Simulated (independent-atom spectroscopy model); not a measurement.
**NaLa₂OsO₆: electron backscattering and penetration**

Material: NaLa₂OsO₆, density 7.037 g/cm³ (from a DFT-relaxed cell). Simulated by single-scattering Monte Carlo in a thick homogeneous target (6000 tracks per energy, so values carry statistical noise): Dirac partial-wave elastic cross sections of free atoms and continuous slowing down by the Joy-Luo formula, without straggling or secondary electrons. Tracks are followed down to 3 % of the beam energy or 100 eV, whichever is larger.

Beam tilt 30° from the normal.

```tsv
beam (keV)	backscatter coefficient	mean exit energy / beam energy	depth holding 99 % of tracks (nm)	median deposition depth (nm)	radius holding 90 % of exits (nm)
10	0.41	0.74	440	130	230
20	0.44	0.75	1300	370	740
25	0.42	0.75	1900	550	1100
```

Run: 1.7 s of CPU time on 1 thread of Intel(R) Xeon(R) Processor @ 2.60GHz (shared host), peak memory 0.87 GiB.
